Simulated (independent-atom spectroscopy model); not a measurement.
## Data sheet for Ge from an independent-atom model

Density 5.32 g/cm³ (nominal value); formula mass 72.6 g/mol; mass fractions Ge 100.0 %.

**Photon attenuation.** Mixture-rule values, computed from tabulated elemental coefficients (Elam et al. 2002): photoabsorption, coherent and incoherent scattering.

| hν (keV) | μ/ρ (cm²/g) | half-value layer (mm) | photo (%) | coherent (%) | incoherent (%) |
| --- | --- | --- | --- | --- | --- |
| 5 | 247.3 | 0.00527 | 98.7 | 1.3 | 0.0 |
| 8.048 | 67.80 | 0.0192 | 96.8 | 3.1 | 0.1 |
| 17.48 | 60.86 | 0.0214 | 98.5 | 1.3 | 0.2 |
| 30 | 13.86 | 0.0940 | 96.4 | 2.7 | 0.8 |
| 80 | 0.9504 | 1.37 | 79.1 | 7.9 | 13.0 |
| 150 | 0.2492 | 5.23 | 45.2 | 9.7 | 45.2 |
| 300 | 0.1131 | 11.5 | 12.7 | 5.7 | 81.6 |
| 478 | 0.08420 | 15.5 | 4.7 | 3.1 | 92.2 |
| 571 | 0.07651 | 17.0 | 3.3 | 2.4 | 94.3 |

**Photoelectron survey.** Simulated survey. Each area is atoms × Dirac-Hartree-Slater cross section × dipole angular factor (unpolarised light) × TPP-2M mean free path, with flat transmission and tabulated elemental binding energies, so there are no chemical shifts. The TPP-2M gap parameter is 0.7 eV. Listed are full shells bound by more than 14 eV, with kinetic energy above 150 eV and area above 1 % of the strongest (a doublet is listed only if both partners pass the cuts on binding and kinetic energy, and then whole if its stronger partner passes 1 %); Auger lines and the 2s levels of N, O and F are left out, and shallow levels are bands in real solids.

Conditions: photon energy 1486.7 eV, 60° between source and analyser.

```csv
binding energy (eV),assignment,relative intensity
29.2,Ge 3d5/2,11.6
29.8,Ge 3d3/2,7.9
120.8,Ge 3p3/2,32.5
124.9,Ge 3p1/2,16.8
180.1,Ge 3s,16.6
1217.0,Ge 2p3/2,100.0
1248.1,Ge 2p1/2,47.7
```

**Electron mean free paths.** Computed with TPP-2M (inelastic) and free-atom Dirac partial waves (elastic, transport); the effective attenuation length for overlayers is L = λ(1 − 0.738 ω) with albedo ω = λ/(λ + λ_tr). The TPP-2M gap parameter is 0.7 eV. Both formulas are extrapolated above 2 keV.

TPP-2M valence count per formula unit: 4; free-electron plasmon energy 15.6 eV.

```tsv
energy (eV)	inelastic λ (nm)	elastic (nm)	transport (nm)	albedo	attenuation length (nm)
200	0.743	0.580	1.47	0.336	0.559
300	0.950	0.679	1.84	0.340	0.711
1000	2.24	1.27	6.32	0.261	1.80
2000	3.84	1.89	15.9	0.195	3.29
3610	6.21	2.71	37.6	0.142	5.56
7080	10.9	4.23	106	0.093	10.1
8000	12.1	4.59	128	0.086	11.3
10000	14.6	5.35	182	0.074	13.8
```
